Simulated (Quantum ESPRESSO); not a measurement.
**Electric field gradients in NaLaS₂**

```xyz
4
Lattice="2.1085 1.2174 6.6172 -2.1085 1.2174 6.6172 0.0000 -2.4347 6.6172" Properties=species:S:1:pos:R:3 pbc="T T T"
Na     0.0000     0.0000     9.9257
La     0.0000     0.0000     0.0000
S      0.0000     0.0000    14.8020
S      0.0000     0.0000     5.0495
```
Geometry: a computed entry of the Materials Project; it was not checked against measured cells. It is NaLaS2 in R-3m; whether this form has been observed was not checked. Stability against distortions was not tested. The run has no spin polarisation.

Convention: |Vzz| is the largest principal value, η_Q = (Vxx − Vyy)/Vzz, |C_Q| = |eQVzz/h|. Cores are frozen. La had no test against all-electron runs. Spin–orbit coupling is left out, a limit on La.

Quadrupole moments taken as inputs (sizes, barn, from the tables of PySCF and pymatgen): ²³Na 0.104, ¹³⁹La 0.2, ³³S 0.0678.

**Question.** What do the calculations give at each independent site (field gradients by PBE PAW (JTH datasets; density from pw.x of a modified build of Quantum ESPRESSO, gradients reconstructed from it by a script), 30 Ha, k-mesh 6×6×6 through Γ)?

**Answer.** 
```tsv
site	site symmetry	Vzz (10²¹ V/m²)	η_Q	∣C_Q∣ (MHz)
Na (atom 1)	-3m	under 0.2	–	under 0.49 (²³Na)
La (atom 2)	-3m	5.41	0.00	26.2 (¹³⁹La)
S (atoms 3, 4)	3m	under 0.2	–	under 0.32 (³³S)
```
